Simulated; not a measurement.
# Is this BSb₂As₃ stable against decomposition?

Theory: DFT PBE, scalar-relativistic, plane waves, PAW. Settings: cutoff 420 eV, Γ-centred meshes spaced at most about 0.3 Å⁻¹, and about 0.25 Å⁻¹ or finer for metals (2π included), Gaussian smearing. No spin polarisation.

Energies over the elements count from the elements' standard structures at the same level, with no fitted energy shifts.

All energies are static (0 K, no zero-point motion). These runs have no spin–orbit coupling, which can matter for Sb. The reference form of As is held partly by dispersion forces, which this level lacks.

The competitors are the elements and 3 reference phases of this chemical system (from databases or known types: B6As, BAs, SbAs), relaxed at the same level; other known phases may be missing.

The candidate was reached from: Li3MnAs2 type (P-4m2).

```cif
data_structure
_symmetry_space_group_name_H-M 'P-4m2'
_symmetry_Int_Tables_number 115
_cell_length_a 3.8766
_cell_length_b 3.8766
_cell_length_c 9.0569
_cell_angle_alpha 90.000
_cell_angle_beta 90.000
_cell_angle_gamma 90.000
_cell_volume 136.11
loop_
_atom_site_label
_atom_site_type_symbol
_atom_site_symmetry_multiplicity
_atom_site_Wyckoff_symbol
_atom_site_fract_x
_atom_site_fract_y
_atom_site_fract_z
_atom_site_occupancy
B1 B 1 d 0.00000 0.00000 0.50000 1
Sb1 Sb 2 g 0.00000 0.50000 0.28457 1
As1 As 1 b 0.50000 0.50000 0.00000 1
As2 As 1 a 0.00000 0.00000 0.00000 1
As3 As 1 c 0.50000 0.50000 0.50000 1
```

The lowest competing mixture at this composition:

```
phase     space group             source  share of atoms  ΔE_f (eV/atom)
   As               -            element          0.1389         -0.0005
 B6As  R-3m (No. 166)  Materials Project          0.1944          -0.174
 SbAs   R3m (No. 160)  Materials Project          0.6667          -0.010
```

The lowest database cell of As (-0.0005) lies slightly below the reference, hence the non-zero entry.

Q: What are the hull's energy here, the candidate's formation energy and its margin?

A: The hull lies at -0.041 eV/atom, the weighted sum of the last column. The candidate has 0.704 eV/atom, which is 0.74 eV/atom above it. The candidate matches no cell in the subsets of the Crystallography Open Database and the Materials Project at hand. The margin is far too high for a likely synthesis.
